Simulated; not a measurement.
A short materials screen. An acoustic mirror alternates quarter-wave layers of high and low impedance; the larger the ratio, the fewer layers.

The yardstick is α-quartz SiO2. Each row is paired with the reference. Frequency 6 GHz, 4 pairs, polycrystalline averages.

Computed with a plane-wave PAW program. density: r²SCAN, relaxed cell; longitudinal speed: r²SCAN, elastic tensor, Hill average.

Runs started from generated or typed cells of the structure named: fcc Ni; PbTe; CoSi2; fcc Cu; 2H-SiC; hcp Y. Magnetic states: fcc Ni ferromagnetic, the lowest of the collinear orders tried. Functionals of the SCAN family are commonly reported to give itinerant 3d magnets too large moments; the fcc Ni cell here comes out smaller, and so denser, than the measured one. Run without spin polarisation: CoSi2. Spin–orbit coupling is left out unless named.

Working rules: Z = ρ v_l; layer = v_l/4f; ratio = larger Z over smaller Z; isolation ≈ 20 × 4 × log₁₀(ratio), up to a constant set by the substrate.

```csv
crystal,density (g/cm³),v_l (km/s),impedance (MRayl),quarter wave (nm),impedance ratio,isolation (dB)
fcc Ni,9.26,6.25,57.88,260,3.613,45
PbTe (rock salt),7.97,3.11,24.79,130,1.547,15
CoSi2 (Fm-3m),5.09,7.70,___,___,___,___
fcc Cu,9.22,5.10,47.02,213,2.935,37
2H-SiC,3.22,12.41,___,___,___,___
α-cristobalite SiO2,2.32,5.55,12.88,231,1.244,8
"α-quartz SiO2, reference",2.64,6.07,16.02,253,1.000,0
hcp Y,4.41,4.06,17.90,169,1.117,4
```

Question: What belongs in the gaps?

Answer: 
- CoSi2: Z = 5.09 × 7.70 = 39.19 MRayl; quarter wave: 7.70 km/s/(4 × 6 GHz) = 321 nm; impedance ratio: larger of 39.19/16.02 and its inverse = 2.446; isolation: 20 × 4 × log₁₀(2.446) = 31 dB.
- 2H-SiC: Z = 3.22 × 12.41 = 39.96 MRayl; quarter wave: 12.41 km/s/(4 × 6 GHz) = 517 nm; impedance ratio: larger of 39.96/16.02 and its inverse = 2.494; isolation: 20 × 4 × log₁₀(2.494) = 32 dB.

By impedance ratio (highest first): fcc Ni (3.613 ± 0.11), fcc Cu (2.935 ± 0.093), 2H-SiC (2.494 ± 0.079) ≈ CoSi2 (2.446 ± 0.077), PbTe (1.547 ± 0.049), α-cristobalite SiO2 (1.244 ± 0.039), hcp Y (1.117 ± 0.035). The ± follows from allowances picked for this note (density 1 %, longitudinal speed 3 %), carried to first order and added in quadrature, each row's own inputs moving alone; ≈ joins neighbours closer than their two ± added in quadrature.

Sputtered films are textured or amorphous and softer than these crystals; shear waves need a mirror of their own. Where several phases of a formula are at hand, those over 0.1 eV/atom above the lowest were not drawn (by r²SCAN where it compared them, else by the largest value; a layered or molecular lowest phase counts only with a dispersion term); other phases could lie lower still. Rows are a sample by related chemistry or structure, familiar materials first, kept where one row at least reaches a ratio of 2.5. Limits of the draw: impedance over 8 MRayl; for moduli and speeds, an anisotropy index under 2.5, no layered crystals; no unfamiliar magnets, and cubic perovskites only if shown or known to be stable. As a rule kept out of such tables: 4f compounds, open-shell compounds run without a Hubbard term, cells found unstable in the tests at hand, cells close to a higher symmetry, and runs set to a pressure or over 12 % in volume from the crystal's fullest run.
